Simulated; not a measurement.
The relaxed structure here is a generated cell of CdIn2O4: the first start was made by a random draw of sites in a space group, and the end was not matched to a known phase here, so it may be hypothetical.

The end point of a relaxation of CdIn$_{2}$O$_{4}$. Space group I4/mmm (No. 139). The numbers are results of r2SCAN (plane waves to 500 eV, PAW, scalar-relativistic), not measurements.

```cif
data_CdIn2O4
_chemical_formula_sum 'Cd1 In2 O4'
_space_group_name_H-M_alt 'P 1'
_space_group_IT_number 1
_cell_length_a 4.89230
_cell_length_b 4.89230
_cell_length_c 4.89230
_cell_angle_alpha 110.156
_cell_angle_beta 110.156
_cell_angle_gamma 108.109
loop_
_space_group_symop_operation_xyz
  'x, y, z'
loop_
_atom_site_label
_atom_site_type_symbol
_atom_site_fract_x
_atom_site_fract_y
_atom_site_fract_z
_atom_site_occupancy
Cd1 Cd 0.50000 0.50000 0.00000 1
In1 In 0.75000 0.25000 0.50000 1
In2 In 0.25000 0.75000 0.50000 1
O1 O 0.76451 0.76451 0.52902 1
O2 O 0.23549 0.23549 0.47098 1
O3 O 0.23549 0.76451 0.00000 1
O4 O 0.76451 0.23549 0.00000 1
```

| Quantity | Result |
|---|---|
| Volume per atom | 12.87 Å³ |
| Density | 7.48 g/cm³ |
| Band gap | zero (metallic) |
| Density of states at the Fermi level | about 0.21 states/eV/atom (0.05 eV Fermi–Dirac broadening, 12×12×12 k-mesh) |
| Shortest distances | Cd–O 2.10 Å; In–O 2.45 Å; O–O 2.64 Å; In–In 2.87 Å |
| k-mesh | 12×12×12 |

Band energies at high-symmetry points (eV from the Fermi level; labels of this space group; no spin-orbit coupling), from −5 eV up to 4.6 eV:

| point | energies |
|---|---|
| Γ | -4.58 -4.30 -4.30 -2.42 -2.38 -2.23 -2.23 -1.83 -1.50 -0.24 0.26 4.05 4.34 |
| X | -4.73 -4.67 -4.23 -4.09 -3.27 -2.84 -2.32 -1.77 -1.63 -1.49 1.96 2.73 4.28 |
| P | -4.64 -3.93 -3.68 -3.18 -3.18 -2.93 -2.89 -2.89 -2.76 -1.65 2.33 2.33 |
| N | -4.97 -4.53 -3.77 -3.69 -3.23 -3.20 -2.54 -2.31 -1.74 -0.40 1.93 2.17 |
| M | -3.68 -3.68 -3.18 -1.69 -1.69 -1.68 -1.46 -1.46 0.12 2.25 3.90 4.41 4.41 4.59 |
| S | -3.69 -3.68 -3.18 -1.70 -1.69 -1.68 -1.46 -1.46 0.11 2.26 3.85 4.42 4.45 4.58 |
| S0 | -3.69 -3.68 -3.18 -1.70 -1.69 -1.68 -1.46 -1.46 0.11 2.26 3.85 4.42 4.45 4.58 |
| R | -3.68 -3.68 -3.18 -1.70 -1.70 -1.68 -1.46 -1.46 0.11 2.27 3.81 4.41 4.51 4.57 |

The calculation was run without spin polarisation, so magnetic order was not tested.

The run could not lower the symmetry of its start; a shaken copy of this end point relaxes with r2SCAN to C2/m (No. 12), 0.73 eV/atom lower.
